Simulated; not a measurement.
In₂O₃:
```xyz
5
Lattice="3.3762 0.0000 0.0000 -1.6881 2.9239 0.0000 0.0000 0.0000 36.0000" Properties=species:S:1:pos:R:3 pbc="T T F"
O      1.6881     0.9746    15.5920
In     0.0000     0.0000    16.3240
O      0.0000     0.0000    18.3200
In     0.0000     1.9492    19.6538
O      1.6881     0.9746    20.4080
```
Free-standing layer in the xy plane with vacuum along z and no interaction between images.

In-plane strain on the r²SCAN+D4-relaxed layer, atoms relaxed; plane-wave PAW r²SCAN+D4. Band edges on the k-mesh, from the upper vacuum level. Strained cells keep their symmetry and size, so buckling under compression is not allowed; words on stability below refer to the unstrained layer.

```tsv
strain x / y (%)	ΔE (meV/atom)	tension xx (N/m)	tension yy (N/m)	thickness (Å)	VBM (eV)	CBM (eV)
-4 / -4	45.8	-9.91	-9.91	5.05	-8.59	-7.92
-2 / -2	(withheld)	(withheld)	(withheld)	(withheld)	(withheld)	(withheld)
-1 / 0	0.9	-1.48	-0.78	4.84	-8.32	-7.60
0 / 0	0.0	0.00	0.00	4.82	-8.25	-7.56
1 / 0	0.9	1.38	0.82	4.79	-8.18	-7.52
2 / 2	10.6	4.15	4.15	4.71	-7.96	-7.43
4 / 4	(withheld)	(withheld)	(withheld)	(withheld)	(withheld)	(withheld)
```

Question: What belongs in the gaps?

Answer: 
- 4 / 4, ΔE (meV/atom): 41.1
- 4 / 4, tension xx (N/m): 7.76
- 4 / 4, tension yy (N/m): 7.76
- 4 / 4, thickness (Å): 4.60
- 4 / 4, VBM (eV): -7.70
- 4 / 4, CBM (eV): -7.33
- -2 / -2, ΔE (meV/atom): 11.2
- -2 / -2, tension xx (N/m): -4.69
- -2 / -2, tension yy (N/m): -4.69
- -2 / -2, thickness (Å): 4.93
- -2 / -2, VBM (eV): -8.46
- -2 / -2, CBM (eV): -7.73

Space group P3m1 (polar In2Se3 (zinc-blende-like)-type). The layer was typed in or built on a layer type; whether it exists free-standing was not checked. The cell was relaxed with r²SCAN+D4 under the symmetry of its start; whether a distortion lowers the energy is not shown. Spin–orbit coupling is left out wherever it is not named.

Potentials: the later of the program's two PAW sets.
